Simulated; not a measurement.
**Ti5CuSb3: Coordination and 49Ti quadrupole coupling**

Cell: a computed structure from the Materials Project (it need not be an observed phase), atoms as given.

Space group P6_3/mcm (No. 193); a = 8.1535, c = 5.4780 Å, γ = 120.00°.

| site | Wyckoff | site symmetry | x | y | z |
| --- | --- | --- | --- | --- | --- |
| Ti1 | 4d | 3.2 | 0.3333 | 0.6667 | 0.0000 |
| Ti5 | 6g | m2m | 0.7333 | 0.0000 | 0.7500 |
| Cu | 2b | -3.m | 0.0000 | 0.0000 | 0.5000 |
| Sb | 6g | m2m | 0.3834 | 0.0000 | 0.7500 |

One atom of each set is listed.

Method: Kohn–Sham DFT, PBE, plane waves and PAW, scalar-relativistic, 420 eV cutoff, Γ-centred 5×5×6 k-points, Fermi–Dirac smearing 0.05 eV.

Q(49Ti) = 247.0 mb.

(1) Order the Ti environments from the weakest to the strongest quadrupole coupling.
A. Ti1: 8 Ti at 2.74–3.32 Å, 6 Sb at 2.88 Å
B. Ti5: 2 Cu at 2.57 Å, 5 Sb at 2.78–2.90 Å

Results:

(1) B (9.39 MHz, η = 0.23), A (17.8 MHz, η = 0.00).

An axis of threefold or higher order runs through Ti1, so V_zz lies along it and η is zero.

With no gap above 0.1 eV, as in a metal, the gradients can converge slowly in k. Without spin–orbit coupling (the program notes it for Sb) the gradients can shift by some per cent, and by up to a factor of two, as the program warns.

The run behind this (18 atoms in its input) took 61 s of wall time on 2 threads of Arm Neoverse V1, with a peak memory of 1.3 GiB. Command: `dft run input.yaml --threads 2 --pin off --max-ram 5120MiB --backend cpu --events-out ev --progress --plain --runs-dir out`. The host was shared with other jobs. The program was a development build.
